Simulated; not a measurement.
Here is the system:

KNbO$_{3}$:
```
CELL_PARAMETERS angstrom
      3.99298     0.00000     0.00000
      0.00000     3.99298     0.00000
      0.00000     0.00000     4.22135
ATOMIC_POSITIONS crystal
  Nb 0.50000 0.50000 0.45851
  K  0.00000 0.00000 0.94088
  O  0.50000 0.50000 0.89297
  O  0.50000 0.00000 0.40682
  O  0.00000 0.50000 0.40682
```

This is the PBE-relaxed structure.

**Question.** All from the unnamed program at the PBE level (PAW), unless another level is named. Give the electron effective mass.

**Answer.** 0.28, 0.28, 11 mₑ (principal values).

**Question.** What about the weight of the valence-edge state by species (Voronoi cells)?

**Answer.** O 99 %.

**Question.** And the valence-band maximum?

**Answer.** at A.

**Question.** What about the conduction-band minimum?

**Answer.** at Γ.

**Question.** And the weight of the conduction-edge state by species (Voronoi cells)?

**Answer.** Nb 74 %, O 25 %.

Space group P4mm. This is a known high-temperature phase of the composition, computed here at zero pressure and temperature. The PBE relaxation kept the symmetry of its start; its stability against distortions is not shown here. The run is not spin-polarised. Spin–orbit coupling is left out wherever it is not named.

Potentials: the later of the program's two PAW sets.

Edges and masses are those of Kohn–Sham bands, whose gap is no quasiparticle gap.
